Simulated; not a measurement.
HfO$_{2}$ in space group P4_2/nmc (No. 137; Hf on 2a, O on 4d) at seven volumes, LDA (plane waves, PAW), shape and atoms relaxed at each. One row is withheld.

| V (Å³/atom) | P (GPa) | gap on the k-mesh (eV) |
|---|---|---|
| 9.681 | 26.28 | 4.27 |
| 10.001 | ? | ? |
| 10.320 | 7.19 | 4.41 |
| 10.639 | -0.01 | 4.48 |
| 10.958 | -5.89 | 4.54 |
| 11.277 | -10.66 | 4.55 |
| 11.597 | -14.43 | 4.56 |

Q: Fit the shown pressures and predict the withheld one.

A: P = (3/2)B₀(x^(7/2) − x^(5/2))[1 + (3/4)(B′ − 4)(x − 1)] with x = (V₀/V)^(2/3). Least squares on the six rows gives V₀ = 10.639 Å³/atom, B₀ = 214 GPa, B′ = 5.60. At V = 10.001, x = 1.0421 and P = 15.73 GPa. The run itself gave 15.87 GPa.

Q: Do the same for the gap.

A: A parabola in y = ln(V/V₀) gives E_g = 4.48 + (1.6)y + (-7)y² eV; at y = -0.0618 that is 4.35 eV. The run gave 4.35 eV.

This is a known high-temperature phase of the composition, computed here at zero pressure and temperature. The LDA relaxation kept the symmetry of its start; phonons on a q-mesh show no instability. The run is not spin-polarised. Scalar-relativistic: spin–orbit coupling is off unless named, which matters more the heavier the elements.

Potentials: the later of the program's two PAW sets.
